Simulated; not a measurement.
The runs began from a structure in Materials Project; this end point is another cell, not compared with measured phases.

One stationary structure of FeS. Space group Pm (No. 6). The numbers are results of PBEsol (plane waves to 420 eV, PAW, scalar-relativistic), not measurements.

```cif
data_Fe4S4
_chemical_formula_sum 'S4 Fe4'
_space_group_name_H-M_alt 'P 1'
_space_group_IT_number 1
_cell_length_a 5.92583
_cell_length_b 2.93485
_cell_length_c 5.98699
_cell_angle_alpha 90.000
_cell_angle_beta 93.159
_cell_angle_gamma 90.000
loop_
_space_group_symop_operation_xyz
  'x, y, z'
loop_
_atom_site_label
_atom_site_type_symbol
_atom_site_fract_x
_atom_site_fract_y
_atom_site_fract_z
_atom_site_occupancy
S1 S 0.73798 0.00000 0.18709 1
Fe1 Fe 0.26836 0.50000 0.89562 1
Fe2 Fe 0.16113 0.50000 0.48755 1
Fe3 Fe 0.76226 0.00000 0.54781 1
S2 S 0.41183 0.00000 0.66577 1
Fe4 Fe 0.50112 0.50000 0.27746 1
S3 S 0.92648 0.50000 0.75415 1
S4 S 0.23086 0.00000 0.18455 1
```

```json
{
  "volume_per_atom": "13.00 Å³",
  "band_gap": "zero (metallic)",
  "Density of states at the Fermi level": "about 0.76 states/eV/atom (0.05 eV Fermi–Dirac broadening, 8×16×8 k-mesh)",
  "magnetic_moment": "net 0.07 μB/atom, ferrimagnetic",
  "shortest_distances": "Fe–S 2.12 Å; Fe–Fe 2.43 Å; S–S 2.92 Å",
  "k-mesh": "8×16×8"
}
```

Spin state reached: ferrimagnetic (net 0.07 μB/atom); other spin orders were not run from this start.

The run could not lose the symmetry of its start.

It was reached from a disturbed copy of a Pnma (No. 62) cell, against which it lies +0.14 eV/atom. The Pnma cell's energy is for a non-magnetic state, computed without spin polarisation.
